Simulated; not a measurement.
# Structure search for Al₂P

All numbers below come from DFT PBE, scalar-relativistic, plane waves, PAW. All cells share a 420 eV cutoff and Γ-centred k meshes spaced at most about 0.3 Å⁻¹ (about 0.25 or finer for metals, 2π included). No spin polarisation.

The zero of energy is the elements' standard structures at the same level; no fitted shifts are applied. The references include black phosphorus.

All energies are static (0 K, no zero-point motion). Larger cells and other orderings weren't all tried, so the list isn't exhaustive. The reference form of P is held partly by dispersion forces, which this level lacks.

Invented guesses were relaxed alike, and ends that match in structure were merged. ΔE counts from the first row. Coordination counts P atoms around Al (those within 1.25 times the shortest such distance or 1.15 times the sum of covalent radii; the shortest distance is added where it is long for a bond; a slash parts the counts of unlike sites). The ends were matched against large subsets of the Crystallography Open Database and the Materials Project, so a missing match doesn't prove that a structure is unreported.

```
#                                   reached from                type and space group  atoms  Å³/atom     coordination  ΔE (meV/atom)  gap on mesh (eV)  in databases
1  4-, 5-connected net, elements by coordination                         P-1 (No. 2)      6     18.7           Al 2/3              0              0.00      no match
2                          PmCl2 type (P4_2/mnm)     anti-rutile, P4_2/mnm (No. 136)      6     20.4             Al 3            392              0.00      no match
3                             ErFe2 type (Fd-3m)  cubic Laves (C15), Fd-3m (No. 227)      6     16.9  Al 6 from 3.1 Å            595              0.00      no match
```

The lowest: Space group P-1 (No. 2), triclinic, a = 3.972 Å, b = 5.719 Å, c = 5.863 Å, α = 62.5°, β = 88.7°, γ = 73.1°. Al on its first site is surrounded by 2 P at 2.43–2.50 Å and 2 Al at 2.67–2.75 Å; Al on its second site has 3 P at 2.40–2.55 Å and 1 Al at 2.67 Å; P is surrounded by 5 Al at 2.40–2.55 Å. Its energy over the elements is −0.15 eV/atom. A negative formation energy is needed for stability but isn't enough: competing phases decide. An observed structure of this formula, if there is one, may be missing.

```yaml
crystal:
  lattice:
    - [3.97236, 0.00000, 0.00000]
    - [1.66635, 5.47075, 0.00000]
    - [0.13720, 2.79188, 5.15359]
  atoms:
    - { symbol: Al, position: [0.15392, 0.64809, 0.06916] }
    - { symbol: Al, position: [0.65541, 0.25546, 0.45979] }
    - { symbol: Al, position: [0.34459, 0.74454, 0.54021] }
    - { symbol: Al, position: [0.84608, 0.35191, 0.93084] }
    - { symbol: P, position: [0.78827, 0.91967, 0.27309] }
    - { symbol: P, position: [0.21173, 0.08033, 0.72691] }
```

The second: Space group P4_2/mnm (No. 136), tetragonal, a = 5.881 Å, c = 3.545 Å. Al has 3 P at 2.44–2.47 Å; P has 6 Al at 2.44–2.47 Å. Counting P atoms around Al, the first has Al 2/3 and the second has Al 3. Cells relaxed within their symmetry can be saddle points. Some types were kept out of the candidates beforehand, so the set may lack a known form.
